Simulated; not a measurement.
A starting guess for PbS:

```yaml
crystal:
  lattice:
    - [0.00000, 2.96575, 2.96575]
    - [2.96575, 0.00000, 2.96575]
    - [2.96575, 2.96575, 0.00000]
  atoms:
    - { symbol: Pb, position: [0.00000, 0.00000, 0.00000] }
    - { symbol: S, position: [0.50000, 0.50000, 0.50000] }
```

Problem. What pressure does the unnamed program at the PBEsol level (PAW) find here?

Solution. -0.9 GPa.

Problem. Cell and atoms are relaxed under the start's symmetry. What changes?

Solution. The volume shrinks by 1.5 % and the energy changes by -1 meV/atom; space group Fm-3m. Structure at the end of this first relaxation, on a coarse k-mesh:
```yaml
crystal:
  lattice:
    - [0.00000, 2.95044, 2.95044]
    - [2.95044, 0.00000, 2.95044]
    - [2.95044, 2.95044, 0.00000]
  atoms:
    - { symbol: Pb, position: [0.00000, 0.00000, 0.00000] }
    - { symbol: S, position: [0.50000, 0.50000, 0.50000] }
```

The cell was relaxed with PBEsol under the symmetry of its start. Spin–orbit coupling is left out wherever it is not named.

Potentials: the earlier of the program's two PAW sets. The files were generated under PBE; for other functionals the program regenerates the frozen cores, and for LDA and PBEsol the local potential too.
